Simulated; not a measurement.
Input file of a DFT run on ThOs2 with the program:

```yaml
crystal:
  lattice:
    - [4.1802358765, 0.0, 0.0]
    - [-2.0901179383, 3.6201904629, 0.0]
    - [0.0, 0.0, 4.2062515306]
  atoms:
    - { symbol: Th, position: [0.0, 0.0, 0.0] }
    - { symbol: Os, position: [0.3333333333, 0.6666666667, 0.5] }
    - { symbol: Os, position: [0.6666666667, 0.3333333333, 0.5] }
basis:
  ecutwfc: 420
  ecutrho_ratio: 4
kpoints:
  mp_grid: { grid: [6, 6, 4] }
hamiltonian:
  xc: lda
scf:
  occupations: { method: gaussian, width: 0.05 }
output:
  forces: true
  stress: true
  eigenvalues: true
relax:
  f_tol: 0.04
  max_steps: 40
  cell: { stress_tol: 0.4, fix: [volume] }
```

This is a trial structure; measured cells of the compound in the Crystallography Open Database are in space group Fd-3m.

**Question.** Predict the main results.

**Answer.** Energy lowered by 3.3 meV/atom, pressure 0.6 GPa, gap on the mesh zero (metallic) (LDA, scalar-relativistic).

The output:

```
Pseudopotentials: kind: paw
Pseudopotential: Th, paw, valence charge 12, recommended cutoff 420 eV (normal), Th.paw
Pseudopotential: Os, paw, valence charge 16, recommended cutoff 420 eV (normal), Os.paw
Crystal: 3 atoms, lattice volume = 63.654 Å³
Basis set: ecut = 420 eV, 1197 PW (Γ)
Bands: 27, of which v1, the nominal top of the filled ones, is band 22 counted from 1 (21 counted from 0)
Symmetry: 24 space group operations
Space group: P6/mmm (ITA 191), of the structure as read, at distance tolerance 4.0e-5 Å
k-points: 21 of 144
Initial density: superposition of atomic densities (neutral atoms: chi_scale 0, normalization atom), corrected by the library's trained network
Initial wavefunctions: pseudopotential atomic-orbital guess
Functional: x = slater, c = lda
```

SCF trace (energy estimate counted from the last row; the run made several SCF loops, for ionic steps, more bands or searches for a lower state, numbered loop.iteration):
```tsv
iteration	ΔE (eV)	density residual (eV)
1.1	-0.006	1.04e-1
1.2	0.007	1.83e-2
1.3	0.010	4.09e-4
1.4	0.010	2.90e-5
1.5	0.010	1.15e-6
1.6	0.010	7.45e-8
2.1	-1.6e-03	1.32e-2
2.2	7.5e-04	3.80e-3
2.3	1.7e-03	9.85e-5
2.4	1.8e-03	5.02e-6
2.5	1.8e-03	4.49e-7
2.6	1.8e-03	2.78e-8
3.1	-2.8e-04	1.19e-3
…	…	…
4.4	0.000	3.66e-11
4.5	0.000	8.33e-12
4.6	0.000	3.46e-13
4.7	0.000	2.22e-14
```

```
SCF converged after 7 iterations
Free energy (F): -35109.149474 eV
E sigma→0 (E₀):  -35109.145454 eV
Entropy (-TS):   -0.008040 eV (-2.680 meV/atom)
Fermi energy:    18.622115 eV
--- Forces (eV/Å), atoms counted from 1 ---
  atom   1  Th     0.00000000     0.00000000     0.00000000
  atom   2  Os     0.00000000     0.00000000     0.00000000
  atom   3  Os     0.00000000     0.00000000     0.00000000
--- Stress (GPa, compression-positive) ---
        0.544206       0.000000       0.000000
        0.000000       0.544206       0.000000
        0.000000       0.000000       0.572831
  P = ⅓ Tr σ = 0.5537 GPa (5.537 kbar)
--- Band table (eV; the first three rows and the last of 21) ---
  k-point 0: bands = ["-67.3346", "-67.1416", "-27.2301", "-27.2301", "-26.7007", "-26.4351", "-26.2131", "-26.2131", "-20.6430", "1.5855", "1.5855", "1.6412", "10.8002", "13.6374", "15.1041", "15.1041", "16.0682", "16.0682", "16.2750", "16.2750", "17.0936", "17.5235", "17.5235", "19.6193", "19.6193", "20.5187", "20.9293"]
  k-point 1: bands = ["-67.3345", "-67.1416", "-27.2299", "-27.2299", "-26.7051", "-26.4365", "-26.2129", "-26.2129", "-20.6307", "1.3306", "1.5980", "1.5980", "11.7937", "14.1555", "14.6656", "14.6656", "15.4587", "15.4587", "16.4186", "16.4186", "17.7414", "18.2688", "18.2688", "18.9847", "20.2495", "20.2495", "21.0931"]
  k-point 2: bands = ["-67.3345", "-67.1415", "-27.2297", "-27.2297", "-26.7095", "-26.4379", "-26.2127", "-26.2127", "-20.6185", "1.0510", "1.6106", "1.6106", "13.0196", "14.3446", "14.3446", "15.0729", "15.0729", "15.3127", "16.4872", "16.4872", "16.4931", "18.7971", "18.7971", "18.9512", "20.1817", "20.7216", "20.7216"]
  k-point 20: bands = ["-67.2386", "-67.2386", "-27.3551", "-26.7281", "-26.7281", "-26.5722", "-26.5722", "-26.0747", "-20.6089", "1.2728", "1.2775", "1.2775", "13.6486", "13.9817", "14.1038", "14.1038", "16.4784", "16.4784", "16.6453", "16.6453", "18.0817", "18.0817", "19.0377", "19.0377", "19.4660", "20.7862", "21.0104"]
--- Relaxed structure (3 steps of the walk, 3 accepted, 1 SCFs on fresh bases) ---
  F+E_penalty+E_count = -35109.14947395 eV   max|allowed force component| = 9.252e-18 eV/Å   (the final SCF, on the basis selected at the relaxed cell)
  cell:  # Å, volume = 63.6543 Å³
    - [4.21081, 0.00000, 0.0]
    - [-2.10541, 3.64667, 0.0]
    - [0.0, 0.0, 4.14538]
  atoms:
    - { symbol: Th, position: [0.00000, 0.00000, 0.0] }
    - { symbol: Os, position: [0.33333, 0.66667, 0.5] }
    - { symbol: Os, position: [0.66667, 0.33333, 0.5] }
```

Total energies depend on the potentials used, so only differences within one code and one set of settings carry meaning.

For elements this heavy, spin–orbit coupling would shift levels and gaps; it isn't included here. The k-mesh is coarse, so small energy differences aren't converged.

Wall time of the runs with 3 atoms in the input: LDA fixed-volume relaxation, 5.4 s; LDA single point, 8.5 s. They ran on 4 threads (processor not recorded). The times give a sense of scale, and aren't a controlled comparison. The program was a development build.
